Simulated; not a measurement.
Input file for the program:

Input:
```yaml
crystal:
  lattice:
    - [6.0844314048, 0.0, 0.0]
    - [0.0, 5.9762273109, 0.0]
    - [0.0, 0.0, 5.988467913]
  atoms:
    - { symbol: Ta, position: [0.0655448012, 0.276914121, 0.2436097443] }
    - { symbol: Ta, position: [0.9344551988, 0.723085879, 0.7436097443] }
    - { symbol: Ta, position: [0.4344551988, 0.276914121, 0.7436097443] }
    - { symbol: Ta, position: [0.5655448012, 0.723085879, 0.2436097443] }
    - { symbol: S, position: [0.3836067129, 0.076889385, 0.3774556143] }
    - { symbol: S, position: [0.6163932871, 0.923110615, 0.8774556143] }
    - { symbol: S, position: [0.1163932871, 0.076889385, 0.8774556143] }
    - { symbol: S, position: [0.8836067129, 0.923110615, 0.3774556143] }
    - { symbol: S, position: [0.7624979407, 0.4348492054, 0.4919346414] }
    - { symbol: S, position: [0.2375020593, 0.5651507946, 0.9919346414] }
    - { symbol: S, position: [0.7375020593, 0.4348492054, 0.9919346414] }
    - { symbol: S, position: [0.2624979407, 0.5651507946, 0.4919346414] }
kpoints:
  mp_grid: { grid: [7, 7, 7] }
basis: { xc_grid: 2 }
hamiltonian:
  xc: pbe
  pseudopotentials: { paw: { folder: ./paw }, kind: paw }
scf:
  occupations: { method: gaussian, width: 0.05 }
relax:
  f_tol: 0.01
  max_steps: 60
  cell: { stress_tol: 0.015 }
output: { eigenvalues: true }
```

Output (shortened):

```
Pseudopotential: Ta, paw, valence charge 13
Pseudopotential: S, paw, valence charge 6
Functional definition: PBE
Crystal: 12 atoms, lattice volume = 217.752 Å³
Basis set: ecut = 420 eV, 4255 PW (Γ), exchange–correlation on 90×80×90 points (8 copies of the dense FFT grid, shifted against one another)
Bands: 62, of which v1, the nominal top of the filled ones, is band 50 counted from 1 (49 counted from 0)
Symmetry: 4 space group operations
Space group: Pca21 (ITA 29), of the structure as read, at distance tolerance 6.0e-5 Å
k-points: 64 of 343 (time reversal used)
SCF 1 converged in 9 iterations: F = -46958.165553 eV  dr2 = 7.11e-9
relax step   1: F+E_penalty+E_count = -46958.16555296 eV  Δ(F+E_penalty+E_count) = +0.000e0 eV  max|allowed force component| = 1.831e-2 eV/Å  Δτ_max = 0.0000 Å  P = -0.023 GPa  Ω = 217.752 Å³  (9 SCF iters, dr2 threshold 1.00e-7 eV, accepted)
Crystal: 12 atoms, lattice volume = 217.639 Å³
Basis set: ecut = 420 eV, 4251 PW (Γ), exchange–correlation on 90×80×90 points (8 copies of the dense FFT grid, shifted against one another)
SCF 2 converged in 6 iterations: F = -46958.165757 eV  dr2 = 4.20e-10
relax step   2: F+E_penalty+E_count = -46958.16575697 eV  Δ(F+E_penalty+E_count) = -2.040e-4 eV  max|allowed force component| = 6.021e-3 eV/Å  Δτ_max = 0.0028 Å  P = +0.025 GPa  Ω = 217.639 Å³  energy of the carried Pulay correction = +2.041e-5 eV  (6 SCF …
Crystal: 12 atoms, lattice volume = 217.665 Å³
Basis set: ecut = 420 eV, 4247 PW (Γ), exchange–correlation on 90×80×90 points (8 copies of the dense FFT grid, shifted against one another)
SCF 3 converged in 6 iterations: F = -46958.165806 eV  dr2 = 4.63e-11
relax step   3: F+E_penalty+E_count = -46958.16580625 eV  Δ(F+E_penalty+E_count) = -4.928e-5 eV  max|allowed force component| = 3.757e-3 eV/Å  Δτ_max = 0.0010 Å  P = +0.000 GPa  Ω = 217.665 Å³  energy of the carried Pulay correction = +1.584e-5 eV  (6 SCF …
Crystal: 12 atoms, lattice volume = 217.665 Å³
SCF 4 converged in 11 iterations: F = -46958.165787 eV  dr2 = 1.04e-15
relax step   4: F+E_penalty+E_count = -46958.16578718 eV  Δ(F+E_penalty+E_count) = +1.907e-5 eV  max|allowed force component| = 3.756e-3 eV/Å  Δτ_max = 0.0000 Å  P = +0.000 GPa  Ω = 217.665 Å³  stress off target by 7.14e-3 GPa  SCF on the basis re-selected at …
SCF converged after 11 iterations
Stability not checked: this state was not tested for a lower state beside it, because too few of the mixer's solves of this state at the end of the SCF gave a …
Free energy (F): -46958.165787 eV
Harris-Foulkes:  -46958.165787 eV  (|F-HF|=1.46e-11)
Internal energy: -46958.151809 eV  (E = F + TS)
E sigma→0 (E₀):  -46958.158798 eV
Entropy (-TS):   -0.013978 eV (-1.165 meV/atom)
Fermi energy:    11.810105 eV
--- Per-component energies (eV) ---
  E_band       = -649.467148
  E_kinetic    = 2419.269987
  E_local      = -4199.778913  (includes V_loc(G=0)·N_el)
  E_nonlocal   = 230.774127
  E_hartree    = 1493.189740
  E_xc         = -1996.352310
  E_vxc        = -1596.909322  (∫ρ·V_xc dr)
  E_paw        = -38086.510849  (= ΣΔE_a)
  E_vpaw       = -489.202876  (= ΣTr[D̂ρ^β])
  E_aug_tail   = 0.000368  (compensation charges beyond the density's cutoff)
  E_ewald      = -6818.743959
  E_smearing   = -0.013978  (= −TS)
  E_closure    =  0.000000  (closes the sum)
  Σ components = -46958.165787   (vs F -46958.165787, Δ=0.00e0)
--- Forces (eV/Å), atoms counted from 1 ---
  atom   1  Ta    -0.00375582     0.00109745    -0.00113713
  atom   2  Ta     0.00375582    -0.00109745    -0.00113713
  atom   3  Ta     0.00375582     0.00109745    -0.00113713
  atom   4  Ta    -0.00375582    -0.00109745    -0.00113713
  atom   5  S     -0.00020475    -0.00211281     0.00137963
  atom   6  S      0.00020475     0.00211281     0.00137963
  atom   7  S      0.00020475    -0.00211281     0.00137963
  atom   8  S     -0.00020475     0.00211281     0.00137963
  atom   9  S     -0.00223280     0.00203468    -0.00024249
  atom  10  S      0.00223280    -0.00203468    -0.00024249
  atom  11  S      0.00223280     0.00203468    -0.00024249
  atom  12  S     -0.00223280    -0.00203468    -0.00024249
  max |Σ_I F_I| component: 3.20e-8 eV/Å
--- Stress (GPa, compression-positive) ---
        0.007141       0.000000       0.000000
        0.000000      -0.003516       0.000000
        0.000000       0.000000      -0.003066
  P = ⅓ Tr σ = 0.0002 GPa (0.002 kbar)
--- Band table (eV; the first three rows and the last of 64) ---
  k-point 0: bands = ["-57.2597", "-57.2589", "-57.2581", "-57.2580", "-23.7933", "-23.7817", "-23.7719", "-23.7701", "-23.7521", "-23.7471", "-23.7331", "-23.7325", "-23.7038", "-23.6932", "-23.6896", "-23.6837", "-3.7911", "-1.9987", "-1.8874", "-1.5779", …
  k-point 1: bands = ["-57.2596", "-57.2589", "-57.2582", "-57.2581", "-23.7932", "-23.7801", "-23.7755", "-23.7698", "-23.7487", "-23.7470", "-23.7331", "-23.7331", "-23.7043", "-23.6942", "-23.6893", "-23.6839", "-3.7226", "-2.0383", "-1.9626", "-1.5620", …
  k-point 2: bands = ["-57.2594", "-57.2588", "-57.2584", "-57.2582", "-23.7927", "-23.7819", "-23.7761", "-23.7693", "-23.7462", "-23.7427", "-23.7354", "-23.7335", "-23.7048", "-23.6969", "-23.6884", "-23.6846", "-3.5224", "-2.3923", "-1.8605", "-1.5172", …
  k-point 63: bands = ["-57.2589", "-57.2588", "-57.2586", "-57.2585", "-23.7848", "-23.7841", "-23.7829", "-23.7816", "-23.7401", "-23.7390", "-23.7351", "-23.7346", "-23.6942", "-23.6930", "-23.6924", "-23.6914", "-2.4676", "-2.2362", "-2.2045", "-2.0697", …
--- Relaxed structure (3 steps of the walk, 3 accepted, 1 SCFs on fresh bases) ---
  F+E_penalty+E_count = -46958.16578718 eV   max|allowed force component| = 3.756e-3 eV/Å   (the final SCF, on the basis selected at the relaxed cell)
  cell:  # Å, volume = 217.6645 Å³
    - [6.082142066614303, 0.0, -5.552214546535826e-19]
    - [0.0, 5.97709246161012, 0.0]
    - [-5.464645165001177e-19, 0.0, 5.98743973394698]
  atoms:
    - { symbol: Ta, position: [0.06539906361138918, 0.2768814118720918, 0.24357350165953057] }
    - { symbol: Ta, position: [0.934600936388611, 0.7231185881279081, 0.7435735016595307] }
    - { symbol: Ta, position: [0.43460093638861075, 0.2768814118720918, 0.7435735016595307] }
    - { symbol: Ta, position: [0.5653990636113893, 0.7231185881279081, 0.24357350165953057] }
    - { symbol: S, position: [0.38368469968026875, 0.07718476663263572, 0.3774872680718433] }
    - { symbol: S, position: [0.6163153003197313, 0.9228152333673644, 0.8774872680718432] }
    - { symbol: S, position: [0.11631530031973128, 0.07718476663263572, 0.8774872680718432] }
    - { symbol: S, position: [0.8836846996802687, 0.9228152333673644, 0.3774872680718433] }
    - { symbol: S, position: [0.7619862822308621, 0.43463549755670644, 0.49193923026862624] }
    - { symbol: S, position: [0.23801371776913802, 0.5653645024432936, 0.9919392302686263] }
    - { symbol: S, position: [0.738013717769138, 0.43463549755670644, 0.9919392302686263] }
    - { symbol: S, position: [0.261986282230862, 0.5653645024432936, 0.49193923026862624] }
```

Cost: around 4 core-minutes (rough) on shared cores.

Space group Pca2_1. The start of the workflow was typed in or built on a structure type; neither database checked (COD, Materials Project) lists it. COD files the formula under space group No. 42, 164, 166, 194. Its standing as an ambient phase is unchecked. The cell was relaxed with PBE under the symmetry of its start; whether a distortion lowers the energy is not shown. No spin polarisation was allowed. Spin–orbit coupling is left out wherever it is not named.

Potentials: the earlier of the program's two PAW sets.

The program is a plane-wave DFT code.
